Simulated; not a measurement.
Input file for the program:

Input:
```yaml
crystal:
  lattice:
    - [3.11821, 0.0, 0.0]
    - [0.0, 3.11821, 0.0]
    - [0.0, 0.0, 4.32161]
  atoms:
    - { symbol: Ta, position: [0.0, 0.0, 0.0] }
    - { symbol: Te, position: [0.5, 0.5, 0.5] }
kpoints:
  mp_grid: { grid: [8, 8, 6] }
hamiltonian:
  xc: r2scan
  pseudopotentials: { paw: { folder: ./paw }, kind: paw }
scf:
  occupations: { method: gaussian, width: 0.05 }
relax:
  f_tol: 0.02
  max_steps: 150
  cell: {}
output: { eigenvalues: true }
```

Output (shortened):

```
Pseudopotential: Ta, paw, valence charge 13
Pseudopotential: Te, paw, valence charge 16
Functional definition: r2SCAN
Crystal: 2 atoms, lattice volume = 42.020 Å³
Basis set: ecut = 500 eV, 1059 PW (Γ), exchange–correlation on 96×96×128 points (64 copies of the dense FFT grid, shifted against one another)
Bands: 19, of which v1, the nominal top of the filled ones, is band 15 counted from 1 (14 counted from 0)
Symmetry: 16 space group operations
Space group: P4/mmm (ITA 123), of the structure as read, at distance tolerance 3.5e-5 Å
k-points: 60 of 384
SCF 1 converged in 9 iterations: F = -16938.420090 eV  dr2 = 1.20e-8
relax step   1: F+E_penalty+E_count = -16938.42009041 eV  Δ(F+E_penalty+E_count) = +0.000e0 eV  max|allowed force component| = 0.0 eV/Å  Δτ_max = 0.0000 Å  P = -0.162 GPa  Ω = 42.020 Å³  (9 SCF iters, dr2 threshold 1.00e-7 eV, accepted)
Crystal: 2 atoms, lattice volume = 41.901 Å³
Basis set: ecut = 500 eV, 1035 PW (Γ), exchange–correlation on 96×96×128 points (64 copies of the dense FFT grid, shifted against one another)
the search or the solves at the SCF's close seem to have found levels that the self-consistency loop had missed (the run counts 1) …
SCF 2 converged in 7 iterations: F = -16938.809238 eV  dr2 = 1.74e-7
relax step   2: F+E_penalty+E_count = -16938.80923769 eV  Δ(F+E_penalty+E_count) = -3.891e-1 eV  max|allowed force component| = 0.0 eV/Å  Δτ_max = 0.0000 Å  P = -2.361 GPa  Ω = 41.901 Å³  energy of the carried Pulay correction = +5.954e-5 eV  (7 SCF iters, …
Crystal: 2 atoms, lattice volume = 41.056 Å³
Basis set: ecut = 500 eV, 1043 PW (Γ), exchange–correlation on 96×96×128 points (64 copies of the dense FFT grid, shifted against one another)
the search or the solves at the SCF's close seem to have found levels that the self-consistency loop had missed (the run counts 1) …
SCF 3 converged in 6 iterations: F = -16939.178262 eV  dr2 = 1.11e-7
relax step   3: F+E_penalty+E_count = -16939.17826176 eV  Δ(F+E_penalty+E_count) = -3.690e-1 eV  max|allowed force component| = 0.0 eV/Å  Δτ_max = 0.0000 Å  P = -2.116 GPa  Ω = 41.056 Å³  energy of the carried Pulay correction = +2.405e-4 eV  (6 SCF iters, …
Crystal: 2 atoms, lattice volume = 39.863 Å³
Basis set: ecut = 500 eV, 985 PW (Γ), exchange–correlation on 96×96×128 points (64 copies of the dense FFT grid, shifted against one another)
SCF 4 converged in 6 iterations: F = -16939.453523 eV  dr2 = 5.26e-8
relax step   4: F+E_penalty+E_count = -16939.45352339 eV  Δ(F+E_penalty+E_count) = -2.753e-1 eV  max|allowed force component| = 0.0 eV/Å  Δτ_max = 0.0000 Å  P = +0.174 GPa  Ω = 39.863 Å³  energy of the carried Pulay correction = +4.840e-4 eV  (6 SCF iters, …
Crystal: 2 atoms, lattice volume = 39.579 Å³
Basis set: ecut = 500 eV, 1005 PW (Γ), exchange–correlation on 96×96×128 points (64 copies of the dense FFT grid, shifted against one another)
SCF 5 converged in 7 iterations: F = -16939.612645 eV  dr2 = 2.00e-8
relax step   5: F+E_penalty+E_count = -16939.61264544 eV  Δ(F+E_penalty+E_count) = -1.591e-1 eV  max|allowed force component| = 0.0 eV/Å  Δτ_max = 0.0000 Å  P = -0.104 GPa  Ω = 39.579 Å³  energy of the carried Pulay correction = +5.737e-4 eV  (7 SCF iters, …
Crystal: 2 atoms, lattice volume = 39.152 Å³
Basis set: ecut = 500 eV, 1021 PW (Γ), exchange–correlation on 96×96×128 points (64 copies of the dense FFT grid, shifted against one another)
SCF 6 converged in 6 iterations: F = -16939.620530 eV  dr2 = 5.05e-8
relax step   6: F+E_penalty+E_count = -16939.62053012 eV  Δ(F+E_penalty+E_count) = -7.885e-3 eV  max|allowed force component| = 0.0 eV/Å  Δτ_max = 0.0000 Å  P = +1.527 GPa  Ω = 39.152 Å³  energy of the carried Pulay correction = +6.661e-4 eV  (6 SCF iters, …
Crystal: 2 atoms, lattice volume = 39.522 Å³
SCF 7 converged in 5 iterations: F = -16939.622267 eV  dr2 = 1.27e-8
relax step   7: F+E_penalty+E_count = -16939.62226705 eV  Δ(F+E_penalty+E_count) = -1.737e-3 eV  max|allowed force component| = 0.0 eV/Å  Δτ_max = 0.0000 Å  P = +0.042 GPa  Ω = 39.522 Å³  energy of the carried Pulay correction = +5.994e-4 eV  (5 SCF iters, …
Crystal: 2 atoms, lattice volume = 39.522 Å³
Basis set: ecut = 500 eV, 1021 PW (Γ), exchange–correlation on 100×100×100 points (64 copies of the dense FFT grid, shifted against one another)
SCF 8 converged in 7 iterations: F = -16939.622690 eV  dr2 = 3.87e-12
relax step   8: F+E_penalty+E_count = -16939.62269001 eV  Δ(F+E_penalty+E_count) = -4.230e-4 eV  max|allowed force component| = 0.0 eV/Å  Δτ_max = 0.0000 Å  P = +0.061 GPa  Ω = 39.522 Å³  stress off target by 7.53e-2 GPa  SCF on the basis re-selected at this …
Crystal: 2 atoms, lattice volume = 39.538 Å³
SCF 9 converged in 4 iterations: F = -16939.622691 eV  dr2 = 7.48e-9
relax step   9: F+E_penalty+E_count = -16939.62269082 eV  Δ(F+E_penalty+E_count) = -8.125e-7 eV  max|allowed force component| = 0.0 eV/Å  Δτ_max = 0.0000 Å  P = -0.001 GPa  Ω = 39.538 Å³  energy of the carried Pulay correction = -3.217e-6 eV  (4 SCF iters, …
Crystal: 2 atoms, lattice volume = 39.538 Å³
SCF 10 converged in 5 iterations: F = -16939.622697 eV  dr2 = 1.27e-11
relax step  10: F+E_penalty+E_count = -16939.62269665 eV  Δ(F+E_penalty+E_count) = -5.832e-6 eV  max|allowed force component| = 0.0 eV/Å  Δτ_max = 0.0000 Å  P =  0.000 GPa  Ω = 39.538 Å³  stress off target by 1.08e-3 GPa  SCF on the basis re-selected at this …
SCF converged after 5 iterations
Stability not checked: this state was not tested for a lower state beside it, because too few of the mixer's solves of this state at the end of the SCF gave a …
Free energy (F): -16939.622697 eV
Harris-Foulkes:  -16939.622697 eV  (|F-HF|=1.60e-10)
Internal energy: -16939.618172 eV  (E = F + TS)
E sigma→0 (E₀):  -16939.620434 eV
Entropy (-TS):   -0.004524 eV (-2.262 meV/atom)
Fermi energy:    18.166991 eV
--- Per-component energies (eV) ---
  E_band       = -280.274597
  E_kinetic    = 569.786289
  E_local      = -1682.954542  (includes V_loc(G=0)·N_el)
  E_nonlocal   = 55.858425
  E_hartree    = 821.650054
  E_xc         = -419.425200
  E_vxc        = -369.703443  (∫ρ·V_xc dr)
  E_paw        = -13030.563499  (= ΣΔE_a)
  E_vpaw       = -516.023240  (= ΣTr[D̂ρ^β])
  E_aug_tail   = 0.000061  (compensation charges beyond the density's cutoff)
  E_vtau       = 19.461747  (kinetic-family band-sum trace: ∫τ·v_τ [+ j·A + Jᵃ·Aᵃ] dr)
  E_ewald      = -3253.498096
  E_core_change = -0.471664  (= ΣΔE_core)
  E_smearing   = -0.004524  (= −TS)
  E_closure    =  0.000000  (closes the sum)
  Σ components = -16939.622697   (vs F -16939.622697, Δ=0.00e0)
--- Forces (eV/Å), atoms counted from 1 ---
  atom   1  Ta     0.00000000     0.00000000     0.00000000
  atom   2  Te     0.00000000     0.00000000     0.00000000
  max |Σ_I F_I| component: 0.0 eV/Å
--- Stress (GPa, compression-positive) ---
       -0.000860       0.000000       0.000000
        0.000000      -0.000860       0.000000
        0.000000       0.000000       0.001080
  P = ⅓ Tr σ = -0.0002 GPa (-0.002 kbar)
--- Band table (eV; the first three rows and the last of 60) ---
  k-point 0: bands = ["-52.2117", "-20.6737", "-20.6723", "-20.6486", "-20.6486", "-20.6476", "-17.9992", "-17.9992", "-17.9848", "2.5143", "15.1078", "15.1127", "16.5141", "16.5141", "16.6205", "19.7095", "19.7767", "19.7767", "20.8406"]
  k-point 1: bands = ["-52.2102", "-20.6719", "-20.6653", "-20.6537", "-20.6537", "-20.6473", "-18.0304", "-17.9914", "-17.9914", "2.8973", "13.2556", "15.2910", "16.0277", "16.0277", "17.2099", "19.7592", "20.5226", "20.5226", "22.4815"]
  k-point 2: bands = ["-52.2073", "-20.6712", "-20.6638", "-20.6638", "-20.6486", "-20.6466", "-18.1205", "-17.9757", "-17.9757", "3.9005", "10.4421", "15.3152", "15.3152", "15.7171", "19.1596", "19.8618", "22.1755", "22.1755", "23.7127"]
  k-point 59: bands = ["-52.1951", "-20.6886", "-20.6886", "-20.6868", "-20.6202", "-20.6197", "-18.0960", "-18.0960", "-18.0910", "7.3780", "11.0422", "11.0787", "11.0787", "19.6304", "19.6304", "19.6688", "21.5454", "21.5818", "23.3977"]
--- Relaxed structure (8 steps of the walk, 8 accepted, 2 SCFs on fresh bases) ---
  F+E_penalty+E_count = -16939.62269665 eV   max|allowed force component| = 0.0 eV/Å   (the final SCF, on the basis selected at the relaxed cell)
  cell:  # Å, volume = 39.5381 Å³
    - [3.412483545556422, 0.0, 0.0]
    - [0.0, 3.412483545556422, 0.0]
    - [0.0, 0.0, 3.395270046307518]
  atoms:
    - { symbol: Ta, position: [0.0, 0.0, 0.0] }
    - { symbol: Te, position: [0.49999999999999994, 0.49999999999999994, 0.5] }
```

Cost: roughly 100 core-seconds on shared cores.

Space group P4/mmm: the tetragonal start relaxes almost to the cubic CsCl type (Pm-3m). The 8×8×6 mesh samples the axes unequally, so the small difference left between a and c may be an artefact of the mesh. The start of the workflow was typed in or built on a structure type; neither database checked (COD, Materials Project) lists it. Symmetry was held in the r²SCAN relaxation; its stability against distortions is not shown here. No spin polarisation was allowed. Its formation energy is positive at this level, so this hypothetical cell is unstable against the elements and at best metastable. Spin–orbit coupling is left out wherever it is not named.

Potentials: the earlier of the program's two PAW sets. The files were generated under PBE; for other functionals the program regenerates the frozen cores, and for LDA and PBEsol the local potential too.

The program is a plane-wave DFT code.
